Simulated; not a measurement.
Relaxed-ion elastic tensor of TiS2 (CdI2 type, P-3m1) in GPa (Voigt order), the unnamed program at the PBEsol level (PAW); density 3.39 g/cm³, 18.27 Å³ per atom.

```
 140  26.7   7.5   3.0   0.0   0.0
26.7   140   7.5  -3.0   0.0   0.0
 7.5   7.5  30.9   0.0   0.0   0.0
 3.0  -3.0   0.0  13.9   0.0   0.0
 0.0   0.0   0.0   0.0  13.9   3.0
 0.0   0.0   0.0   0.0   3.0  56.8
```

### Question
Is the crystal mechanically stable?

### Answer
Yes: the smallest eigenvalue of C is 13.7 GPa.

### Question
Work out the Voigt, Reuss and Hill averages.

### Answer
K_V = 43.9, K_R = 25.4, K_H = 34.6; G_V = 34.9, G_R = 21.4, G_H = 28.2 GPa.

### Question
Give Young's modulus, Poisson's ratio, Pugh's ratio and the universal anisotropy index.

### Answer
E = 9KG/(3K + G) = 66.4 GPa; ν = 0.18; K/G = 1.23 (brittle by the Pugh limit of 1.75); A_U = 5G_V/G_R + K_V/K_R − 6 = 3.88.

### Question
Estimate the sound speeds and the Debye temperature.

### Answer
v_l = √((K + 4G/3)/ρ) = 4610 m/s, v_t = √(G/ρ) = 2880 m/s, mean 3170 m/s; Θ = (h/k)(3n/4πV)^(1/3) v_m = 359 K.

### Question
How much does each axis shrink under pressure?

### Answer
Linear compressibilities β_i = Σ_j S_ij (j = 1 to 3): x 4.6, y 4.6, z 30 per TPa.

The cell was relaxed with PBEsol under the symmetry of its start. The workflow began spin-polarised and lost its moments. A crystal of weakly bound layers computed without a dispersion correction: the cell and the soft elastic constants depend strongly on that. As this level gives no gap, shear constants depend on the k-mesh and smearing (Fermi–Dirac, 0.1 eV here).

Potentials: the earlier of the program's two PAW sets. The files were generated under PBE; for other functionals the program regenerates the frozen cores, and for LDA and PBEsol the local potential too.
